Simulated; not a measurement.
**LaThN₂**

The computed numbers are results of PBEsol, scalar-relativistic (no spin polarisation) in a plane-wave PAW code at 420 eV, 10×10×10 k-mesh, Gaussian smearing of 0.05 eV; PAW files: the program's generated set soft_2.

```xyz
4
Lattice="1.8332 1.0584 5.9931 -1.8332 1.0584 5.9931 0.0000 -2.1168 5.9931" Properties=species:S:1:pos:R:3 pbc="T T T"
La    0.0000    0.0000    0.0000
N     0.0000    0.0000   13.6269
N     0.0000    0.0000    4.3523
Th    0.0000    0.0000    8.9896
```

The chain of runs began from a structure of the Materials Project database, expanded in volume; all values here are this work's own. Such entries can be computed or ordered models and not known phases.

The cell has space group R-3m (read at 0.01 Å). In it the stress is -0.03, -0.03, 0.01, 0.00, 0.00, 0.00 GPa and the largest force component 0.010 eV/Å. Each change below starts from this cell, without further relaxation. Stress is in GPa, positive in compression, in the order xx, yy, zz, yz, xz, xy; energies are counted from the cell above and are free energies with the smearing's entropy, which match forces and stress in a metal.

Q: What happens when atom 1 (La) is moved by 0.08 Å along x?

A: The energy changes by 13.5 meV per cell, and the force on it along the shift is -0.339 eV/Å (−F/u = 4.24 eV/Å²). Stress: 0.05, 0.02, 0.12, 0.03, 0.00, 0.00.
```
atom  Fx (eV/Å)      Fy      Fz
 La1     -0.339   0.000   0.000
  N2      0.143   0.006   0.023
  N3      0.143  -0.006  -0.023
 Th4      0.054   0.000   0.000
```

Q: What stress follows from an engineering strain of 2 % in yz, atoms carried along?

A: -0.27, 0.35, 0.06, -1.79, 0.00, 0.00 GPa; the energy changes by 7.7 meV per cell.
```tsv
atom	Fx (eV/Å)	Fy	Fz
La1	0.000	0.000	0.000
N2	0.000	0.040	0.009
N3	0.000	-0.040	-0.009
Th4	0.000	0.000	0.000
```
The change of the stress over the strain gives a clamped-atom stiffness of about 89 GPa for this component.
In a harmonic crystal the energy would rise by V(½Cε² − σ₀ε), with σ₀ the stress of the unstrained cell, = 7.8 meV, which matches.

Spin–orbit coupling, which matters for such heavy elements, is left out. The cell is a metal with an odd number of electrons, and spin polarisation wasn't tried.

Time and hardware: 3 timed runs behind this (PBEsol single point; inputs of 4 atoms) took 7.3 to 16 s of wall time each, on 4 threads (processor not recorded). Launch command: `dft run input.yaml --threads 4 --pin off --max-ram 4096MiB --backend cpu --events-out ev --progress --plain --runs-dir out`. The program was a development build.
